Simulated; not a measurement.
Crystals of one structure type (rock salt) and one family of elements, relaxed and computed with DFT-PBEsol with PAW potentials.

```csv
crystal,V (Å³/atom),gap (eV)
LiF,8.05,9.05
LiCl,16.23,6.35
KF,18.68,6.15
LiI,25.70,?
NaI,32.82,3.59
RbCl,35.02,4.90
KI,43.00,3.87
```

Task: Fit a straight line to E_g against V and predict the withheld value.

Result: Least squares on the 6 shown rows: E_g = -0.138 × V + (9.189), with a scatter of 0.75. For LiI this gives 5.64. The run itself gave 4.31, outside the scatter: the line misses something about this case.

All cells were relaxed under the symmetry of their starts (and spin orders); stability against distortions was not tested throughout. Scalar-relativistic: spin–orbit coupling is off unless named, which matters more the heavier the elements.

Potentials: the later of the program's two PAW sets.
